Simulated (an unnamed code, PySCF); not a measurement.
# Data sheet of H6OSi2 (SMILES [SiH3]O[SiH3])

**Molecular properties.** Highest occupied level: -10.04 eV (M06-2X/def2-TZVPD, PySCF) [1]. Highest occupied level: -7.31 eV (PBE/def2-TZVPD, PySCF) [2]. Highest occupied level: -11.14 eV (ωB97X/def2-TZVPD, PySCF) [2]. Orbital gap: 10.23 eV (M06-2X/def2-TZVPD, PySCF) [1]. Orbital gap: 6.02 eV (PBE/def2-TZVPD, PySCF) [2]. Orbital gap: 12.61 eV (ωB97X/def2-TZVPD, PySCF) [2]. Atomisation energy: 699.0 kcal/mol (CCSD(T)/CBS(cc-pV(T+d)Z,cc-pV(Q+d)Z) + [CCSDT(Q) - CCSD(T)]/cc-pV(D+d)Z + core + X2C, the unnamed code) [3].

[1] gas phase, geometry B3LYP-D3(BJ)/def2-SVP. [2] gas phase, geometry PBE0-D3(BJ)/def2-SVP. [3] electronic, to ground-state atoms. No spin-orbit coupling.

Levels differ between rows, so values are not all on one footing.
